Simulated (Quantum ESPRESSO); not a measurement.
Field gradients of SiO2 from PBE PAW (JTH datasets; density from pw.x of a modified build of Quantum ESPRESSO, gradients reconstructed from it by a script), 22.5 Ha, k-mesh 5×5×4 through Γ:

```
O2Si
1.0
    4.91497     0.00000     0.00000
   -2.45749     4.25649     0.00000
    0.00000     0.00000     5.43130
Si O
3 6
Direct
  0.53109   0.53109   0.00000
  0.46891   0.00000   0.33333
  0.00000   0.46891   0.66667
  0.26922   0.41339   0.78489
  0.58661   0.85583   0.11822
  0.14417   0.73078   0.45156
  0.41339   0.26922   0.21511
  0.85583   0.58661   0.88178
  0.73078   0.14417   0.54844
```
Geometry: a computed entry of the Materials Project; it was not checked against measured cells. It is SiO2 in P3₁21. Stability against distortions was not tested. Forces on the atoms reach 0.13 eV/Å at this level.

Vzz is the sum of three terms, each taken along its main axis: the smooth valence density, the ions (nucleus and frozen core) with the augmentation charges of all other spheres, and the all-electron minus smooth density in the atom's own sphere. The split hangs on the datasets.  Cores are frozen. Against all-electron runs on small test molecules, this scheme's |Vzz| missed by −6 % on Si, −2 to +6 % on O.

```
site                        smooth valence density  ions and other spheres  own sphere  Vzz (a.u.)
--------------------------  ----------------------  ----------------------  ----------  ----------
Si (atoms 1, 2, 3)                           0.067                  -0.056         ___         ___
O (atoms 4, 5, 6, 7, 8, 9)                  -0.358                   0.599         ___         ___
```

Task: Some entries are withheld; supply them.

Result: 
- Si (atoms 1, 2, 3), own sphere: 0.075
- Si (atoms 1, 2, 3), Vzz (a.u.): 0.086
- O (atoms 4, 5, 6, 7, 8, 9), own sphere: 0.685
- O (atoms 4, 5, 6, 7, 8, 9), Vzz (a.u.): 0.927
